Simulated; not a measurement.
CaO (zinc blende, F-43m), PBEsol (plane waves, PAW): ε∞ = 3.34, cell volume 34.73 Å³. Infrared-active transverse modes:

```json
[
 {"ω_TO (cm⁻¹)": "381.1", "oscillator strength S_xx (e²/amu)": "0.3825"}
]
```

**Question.** Compute the static dielectric constant.

**Answer.** Each mode adds (4.921e7/V) S/ω²: 3.73. So ε0 = 7.07.

**Question.** What LO frequency does the Lyddane–Sachs–Teller relation give?

**Answer.** ω_LO = ω_TO √(ε0/ε∞) = 555 cm⁻¹.

The start of the workflow was typed in or built on a structure type; neither database checked (COD, Materials Project) lists it. It is not the phase usual at ambient conditions (space group No. 225). Symmetry was held in the PBEsol relaxation; phonons on a q-mesh show no instability.

Potentials: the earlier of the program's two PAW sets. The files were generated under PBE; for other functionals the program regenerates the frozen cores, and for LDA and PBEsol the local potential too.
